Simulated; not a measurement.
Starting cell, LaF3 (space group P6_3/mmc):

```yaml
crystal:
  lattice:
    - [4.07650, 0.00000, 0.00000]
    - [-2.03825, 3.53035, 0.00000]
    - [0.00000, 0.00000, 14.41390]
  atoms:
    - { symbol: La, position: [0.66667, 0.33333, 0.12500] }
    - { symbol: La, position: [0.66667, 0.33333, 0.62500] }
    - { symbol: La, position: [0.33333, 0.66667, 0.37500] }
    - { symbol: La, position: [0.33333, 0.66667, 0.87500] }
    - { symbol: F, position: [0.33333, 0.66667, 0.20950] }
    - { symbol: F, position: [0.33333, 0.66667, 0.70950] }
    - { symbol: F, position: [0.66667, 0.33333, 0.29050] }
    - { symbol: F, position: [0.66667, 0.33333, 0.79050] }
    - { symbol: F, position: [0.66667, 0.33333, 0.45950] }
    - { symbol: F, position: [0.66667, 0.33333, 0.95950] }
    - { symbol: F, position: [0.33333, 0.66667, 0.04050] }
    - { symbol: F, position: [0.33333, 0.66667, 0.54050] }
    - { symbol: F, position: [0.00000, 0.00000, 0.37500] }
    - { symbol: F, position: [0.00000, 0.00000, 0.87500] }
    - { symbol: F, position: [0.00000, 0.00000, 0.12500] }
    - { symbol: F, position: [0.00000, 0.00000, 0.62500] }
```

The atoms are displaced by Q × the pattern below (from a DFPT mode at A = (0.0, 0.0, 0.5), largest move 1; Q in Å), at fixed cell. It is one choice among 4 degenerate patterns. (q is in reciprocal vectors of the primitive cell; the cell shown is doubled to hold the pattern.)

```
atom      x       y      z
----  -----  ------  -----
La1   0.000  -1.000  0.000
La2   0.000   1.000  0.000
La3   0.000   0.402  0.000
La4   0.000  -0.402  0.000
F5    0.000  -0.480  0.000
F6    0.000   0.480  0.000
F7    0.000  -0.185  0.000
F8    0.000   0.185  0.000
F9    0.000   0.716  0.000
F10   0.000  -0.716  0.000
F11   0.000  -0.842  0.000
F12   0.000   0.842  0.000
F13   0.000   0.353  0.000
F14   0.000  -0.353  0.000
F15   0.000  -0.878  0.000
F16   0.000   0.878  0.000
```

All values below come from LDA (plane waves to 420 eV, PAW, scalar-relativistic). k mesh 9×9×3 (Γ-centred), Fermi-Dirac smearing 0.05 eV. LaF3 is run without spin polarisation. LaF3 was relaxed with its symmetry unable to fall. This is one of several known forms of LaF3; the measured ambient cells at hand have space group No. 165.

At one point of the scan the forces (eV/Å) are:

```
atom     Fx      Fy      Fz
----  -----  ------  ------
La1   0.000  -0.189  -0.009
La2   0.000   0.222  -0.016
La3   0.000   0.060   0.007
La4   0.000  -0.108   0.018
F5    0.000  -0.015   0.031
F6    0.000   0.009   0.033
F7    0.000  -0.009  -0.027
F8    0.000   0.008  -0.029
F9    0.000   0.018   0.001
F10   0.000  -0.024   0.001
F11   0.000  -0.024  -0.005
F12   0.000   0.023  -0.005
F13   0.000   0.028   0.007
F14   0.000   0.007   0.004
F15   0.000  -0.027  -0.006
F16   0.000   0.023  -0.005
```

Which point is it?
A) Q = -0.180 Å
B) Q = -0.030 Å
C) Q = -0.120 Å

A, Q = -0.180 Å

(A displaced cell: forces are minus the slopes of the energy, force constants its curvatures, and phonons follow from these.)
